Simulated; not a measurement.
HfTc (CsCl type, Pm-3m), a = b = c = 3.267 Å, α = β = γ = 90.00°.

Relaxed with DFT-PBE with PAW potentials. Indices refer to the conventional cell of Pm-3m, a = b = c = 3.267 Å, α = β = γ = 90.00°.

Problem. Simulate the powder diffraction pattern (Cu Kα, λ = 1.54184 Å; lines above 1 %) up to 2θ = 90°.

Solution. Simulated powder pattern, Cu Kα, λ = 1.54184 Å (kinematic, ideal powder, no thermal factors, no anomalous dispersion; the 30 strongest lines at most, above 1 %, up to 2θ = 90°):

```csv
2θ (°),d (Å),I/Imax (%),hkl
27.30,3.267,9.6,(100)
38.99,2.310,100,(110)
48.25,1.886,3.2,(111)
56.32,1.633,17,(200)
63.70,1.461,4.4,(210)
70.63,1.334,35,(211)
83.74,1.155,11,(220)
```

The workflow started from an entry of the Crystallography Open Database (COD). Whether it is the stable phase at ambient conditions was not checked. The PBE relaxation kept the symmetry of its start; its stability against distortions is not shown here. No spin polarisation was allowed. Scalar-relativistic: spin–orbit coupling is off unless named, which matters more the heavier the elements.

Potentials: the later of the program's two PAW sets.
